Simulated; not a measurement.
Ni: how the result moves with the method

Structure: Ni in a typed cell, space group Fm-3m, 1 atom, 11.21 Å³ an atom.

```
Ni
1.0
     0.00000    1.77632    1.77632
     1.77632    0.00000    1.77632
     1.77632    1.77632    0.00000
Ni
1
Direct
  0.00000 0.00000 0.00000
```

DFT with all electrons, full-potential LAPW; PBE, scalar-relativistic, point nuclei, basis target 0.25 meV an atom. Sampling: 20×20×20 Γ-centred k-points, Fermi–Dirac smearing of 0.0612 eV. Collinear spin, started from 0.8 μB on the atoms as listed. The magnetic state is the lowest met from this start; another order may lie lower. Atoms are numbered as listed.

All forces vanish by symmetry or stay under 0.004 eV/Å.

Pressure -5.30 GPa; stress xx yy zz yz xz xy (GPa, compression positive): -5.30 -5.30 -5.30 0.00 0.00 0.00.

Absolute spin moment 0.74 μB a cell, net 0.64; in the spheres Ni1 0.67.

**Question.** Against the first run, what changes with Dirac core shells (Ni 2p) and a basis target of 0.025 meV?

**Answer.** The pressure stays at -5.30 GPa. Absolute spin moment 0.74 μB a cell, net 0.64; in the spheres Ni1 0.67.

Of two timed runs behind this (PBE single point), the shorter needed 46 s of wall time and the longer 94 s, on one thread (processor not recorded). Launch command: `dft run in.yaml --backend cpu --pin off --plain --threads 1 --events-out e.ndjson --runs-dir o`. The hosts were shared, and the program was a development build.
